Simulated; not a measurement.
Input and command of a plane-wave DFT calculation:

```yaml
crystal:
  lattice:
    - [2.1714273963, 1.2536741917, 6.1357184422]
    - [-2.1714273963, 1.2536741917, 6.1357184422]
    - [0.0, -2.5073483835, 6.1357184422]
  atoms:
    - { symbol: Li, position: [0.3556956157, 0.3556956157, 0.3556956157] }
    - { symbol: Li, position: [0.6443043843, 0.6443043843, 0.6443043843] }
    - { symbol: Si, position: [0.06200436, 0.06200436, 0.06200436] }
    - { symbol: Si, position: [0.93799564, 0.93799564, 0.93799564] }
basis:
  ecutwfc: 420
kpoints:
  mp_grid: { grid: [6, 6, 6] }
hamiltonian:
  xc: pbe
scf:
  occupations: { method: gaussian, width: 0.1 }
output:
  forces: true
  stress: true
  eigenvalues: true
relax:
  adjacent_minimum: "off"
  f_tol: 0.05
  max_steps: 60
  cell: { stress_tol: 0.5 }
```

```bash
dft run input.yaml --threads 2 --pin off --max-ram 5120MiB --backend cpu --events-out ev --progress --plain --runs-dir out
```

Processor: AMD EPYC 7R43 64-Core Processor (Zen 3), 2 threads, on a host shared with other jobs.

Q: Estimate time, memory and problem size.

A: About 67 s on 2 threads of AMD EPYC 7R43 64-Core Processor (Zen 3), on a shared host, peak memory 0.42 GiB. It solves 11 bands at 32 k points (the mesh reduced by the symmetry that the task leaves, which can be less than the crystal's) with about 1181 plane waves (on the last cell), in 117 SCF iterations over 19 ionic steps.
